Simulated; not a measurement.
NbAs (NbAs type, space group I4_1md)

```yaml
crystal:
  lattice:
    - [-1.72903, 1.72903, 5.88217]
    - [1.72903, -1.72903, 5.88217]
    - [1.72903, 1.72903, -5.88217]
  atoms:
    - { symbol: Nb, position: [0.99911, 0.99911, 0.00000] }
    - { symbol: Nb, position: [0.74911, 0.24911, 0.50000] }
    - { symbol: As, position: [0.41689, 0.41689, 0.00000] }
    - { symbol: As, position: [0.16689, 0.66689, 0.50000] }
```

The slice is a (001) plane (indices of the conventional cell) through the point (0.167, 0.667, 0.500) (fractional), spanned by u = [101] and v = [011] in vectors of this cell: u (3.46 Å) and v (3.46 Å, at 90° to u). It covers one period; positions are fractions (u, v).

Level of theory: r2SCAN (plane waves to 500 eV, PAW, scalar-relativistic). k mesh 19×19×19. Inside the PAW spheres the values are not all-electron values, and peaks at nuclei hang on which shells count as valence. At this level the bands of NbAs touch or barely overlap. NbAs is run without spin polarisation. NbAs was relaxed with its symmetry unable to fall. Relaxed NbAs has the space group of a phase filed in the COD or a table of measured cells, and wasn't matched to it further.

Q: Predict the map of the valence electron density on the slice.

A: 
```
v \ u  0.00  0.15  0.30  0.45  0.60  0.75  0.90
-----  ----  ----  ----  ----  ----  ----  ----
0.90    1.2   0.4  -0.4  -0.8  -0.7  -0.2   0.8
0.80    0.2  -0.1  -0.5  -0.7  -0.7  -0.4   0.1
0.70   -0.3  -0.4  -0.5  -0.6  -0.6  -0.5  -0.4
0.60   -0.6  -0.6  -0.6  -0.3  -0.4  -0.6  -0.6
0.50   -0.7  -0.7  -0.5  -0.2  -0.3  -0.6  -0.7
0.40   -0.6  -0.6  -0.6  -0.3  -0.4  -0.6  -0.6
0.30   -0.3  -0.4  -0.5  -0.6  -0.6  -0.5  -0.4
0.20    0.2  -0.1  -0.5  -0.7  -0.7  -0.4   0.1
0.10    1.2   0.4  -0.4  -0.8  -0.7  -0.2   0.8
0.00    1.5   0.7  -0.3  -0.8  -0.7  -0.1   1.2
```

Values: log₁₀ of the valence density in e/Å³. The scale is logarithmic, as a density can span decades between atoms and voids.
